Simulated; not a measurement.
Here is the system:

AlB₂W₂:
Space group P-6m2 (No. 187); a = 3.0016 Å, b = 3.0016 Å, c = 7.4306 Å, α = 90.00°, β = 90.00°, γ = 120.00°

```json
[
 {"atom": "W", "site": "2h", "symmetry": "3m.", "x": "0.3333", "y": "0.6667", "z": "0.2903"},
 {"atom": "Al", "site": "1a", "symmetry": "-6m2", "x": "0.0000", "y": "0.0000", "z": "0.0000"},
 {"atom": "B", "site": "1b", "symmetry": "-6m2", "x": "0.0000", "y": "0.0000", "z": "0.5000"},
 {"atom": "B", "site": "1f", "symmetry": "-6m2", "x": "0.6667", "y": "0.3333", "z": "0.5000"}
]
```

This is the r²SCAN-relaxed structure.

Task: All from plane-wave PAW r²SCAN, unless another level is named. Estimate the electronic character.

Result: metallic (no gap).

Task: What about the formation energy from the elements (no fitted shifts)?

Result: -180 meV/atom.

Task: Next, the density of states at the Fermi level?

Result: 0.57 states/eV per atom (mean over ±0.08 eV).

Task: What about the gap with spin–orbit coupling?

Result: none (metallic).

The start of the workflow was typed in or built on a structure type; neither database checked (COD, Materials Project) lists it. Whether it is the stable phase at ambient conditions was not checked. The cell was relaxed with r²SCAN under the symmetry of its start; whether a distortion lowers the energy is not shown. No spin polarisation was allowed. The references are the lowest solids computed at this level, not always the standard phases. Spin–orbit coupling is left out wherever it is not named.

Potentials: the earlier of the program's two PAW sets. The files were generated under PBE; for other functionals the program regenerates the frozen cores, and for LDA and PBEsol the local potential too.
